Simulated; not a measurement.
NbB2:
```cif
data_B2Nb
_chemical_formula_sum 'Nb1 B2'
_space_group_name_H-M_alt 'P 1'
_space_group_IT_number 1
_cell_length_a 3.07290
_cell_length_b 3.07290
_cell_length_c 3.27854
_cell_angle_alpha 90.000
_cell_angle_beta 90.000
_cell_angle_gamma 120.000
loop_
_space_group_symop_operation_xyz
  'x, y, z'
loop_
_atom_site_label
_atom_site_type_symbol
_atom_site_fract_x
_atom_site_fract_y
_atom_site_fract_z
_atom_site_occupancy
Nb1 Nb 0.00000 0.00000 0.00000 1
B1 B 0.33333 0.66667 0.50000 1
B2 B 0.66667 0.33333 0.50000 1
```

Relaxed with LDA.

Problem. Decompose the optical modes at the zone centre into irreducible representations, and say which are infrared and Raman allowed.

Solution. Point group 6/mmm: Γ_opt = A2u + B1g + E1u + E2g. Infrared: A2u, E1u. Raman: E2g.

Problem. Assign frequencies (DFPT, the unnamed program at the LDA level (PAW)).

Solution. E1u 432, A2u 495, B1g 563, E2g 815 cm⁻¹.

Subscripts of B labels follow the axes of the standard setting.

Space group P6/mmm. The workflow started from a Materials Project entry (that database holds measured and hypothetical structures alike); the Crystallography Open Database files this formula in space group No. 191, but the cells were not matched. Whether it is the stable phase at ambient conditions was not checked. Symmetry was held in the LDA relaxation; whether a distortion lowers the energy is not shown. The run is not spin-polarised. As this level gives no gap, phonon frequencies hold no LO–TO term and depend on the k-mesh and smearing (Fermi–Dirac, 0.1 eV here).

Potentials: the later of the program's two PAW sets.
